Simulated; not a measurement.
HgI2:
```xyz
6
Lattice="4.5126 0.0000 0.0000 0.0000 4.5126 0.0000 0.0000 0.0000 14.0153" Properties=species:S:1:pos:R:3 pbc="T T T"
Hg     0.0000     0.0000     7.0077
Hg     2.2563     2.2563     0.0000
I      2.2563     0.0000     1.7630
I      2.2563     0.0000     8.7706
I      0.0000     2.2563     5.2447
I      0.0000     2.2563    12.2523
```

Relaxed with PBE. Special points in fractions of this cell's reciprocal vectors: Γ (0.000, 0.000, 0.000); X (0.000, 0.500, 0.000); M (0.500, 0.500, 0.000); Z (0.000, 0.000, 0.500); R (0.000, 0.500, 0.500); A (0.500, 0.500, 0.500).

### Question
List the band energies nearest the valence-band maximum at these points for PBE in a plane-wave PAW code.

### Answer
In eV from the valence-band maximum; about four levels below and three above (degenerate sets whole), none deeper than 8.9 eV; points with the same levels are listed once.

```json
[
 {"k": "Γ", "below": "-0.21 -0.21 0.00 0.00", "above": "1.35 2.20 4.28"},
 {"k": "X", "below": "-0.65 -0.65 -0.17 -0.17", "above": "2.04 2.04 5.69 5.69"},
 {"k": "M", "below": "-1.18 -1.18 -1.02 -1.02", "above": "2.57 2.57 4.62 4.62"},
 {"k": "Z", "below": "-0.13 -0.13 -0.06 -0.06", "above": "1.81 1.81 4.31 4.31"},
 {"k": "R", "below": "-0.65 -0.65 -0.17 -0.17", "above": "2.08 2.08 5.52 5.52"},
 {"k": "A", "below": "-1.15 -1.15 -1.05 -1.05", "above": "2.58 2.58 4.98 4.98 4.98 4.98"}
]
```

Space group P4_2/nmc. The first step of the workflow began from a Materials Project structure, measured or hypothetical; the Crystallography Open Database files this formula in space group No. 137, but the cells were not matched. Its standing as an ambient phase is unchecked. The PBE relaxation kept the symmetry of its start; its stability against distortions is not shown here. The volume lies over 15 % above that of the usual cell of this phase: another minimum, or an error of the functional. A crystal of weakly bound layers computed without a dispersion correction: the cell and the soft elastic constants depend strongly on that. Spin–orbit coupling is left out wherever it is not named.

Potentials: the later of the program's two PAW sets.
